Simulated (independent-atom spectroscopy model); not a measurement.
**Angle-resolved photoemission from 19 nm Zr on InP**

Calculated: angle-resolved photoelectron peak ratio of a uniform film on a substrate, with effective attenuation lengths from TPP-2M inelastic mean free paths (nominal band gaps) corrected for elastic scattering by the single-scattering albedo, Dirac-Hartree-Slater cross sections, magic-angle geometry in the dipole approximation. Angles are from the surface normal. Film Zr (5.75 g/cm³) on InP (4.81 g/cm³), photon energy 9251.7 eV, peaks Zr 2s (film) and In 2p3/2 (substrate).

Attenuation lengths: 9.86 nm for the film peak in the film, 8.26 nm for the substrate peak in the film and 8.48 nm in the substrate.

The ratio is R = R∞·[1 − exp(−d/(L_f cos θ))]/exp(−d/(L_s cos θ)), with L_f and L_s the first two lengths and R∞ = 0.9139 the ratio of the bulk signals, which holds the third.

```tsv
emission angle (°)	film/substrate ratio
0	7.79
10	8.11
20	9.20
30	11.6
40	16.9
45	22.1
50	31.1
55	48.6
```
